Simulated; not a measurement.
### Question
Each is relaxed and computed with plane-wave PAW PBE. Which is the only metal?
A. Al3GaAs4, P-4m2 (Pearson symbol tP8)
B. AlGa3As4, P-4m2 (Pearson symbol tP8)
C. GaAs, CsCl type
D. AlGaAs2, P-4m2 (Pearson symbol tP8)

### Answer
C, GaAs, CsCl type. GaAs: metal; AlGaAs2: gap 0.90 eV (direct); Al3GaAs4: gap 1.27 eV (direct); AlGa3As4: gap 0.53 eV (direct). Constructed cells (a structure type filled with these elements, in neither database checked): GaAs, CsCl type. Typed or built starts, not in the databases checked: AlGaAs2, P-4m2 (Pearson symbol tP8); Al3GaAs4, P-4m2 (Pearson symbol tP8); AlGa3As4, P-4m2 (Pearson symbol tP8). Not the usual ambient phase: GaAs, CsCl type. All cells were relaxed under the symmetry of their starts (and spin orders); stability against distortions was not tested throughout. Spin–orbit coupling is left out wherever it is not named.

Potentials: the earlier of the program's two PAW sets.
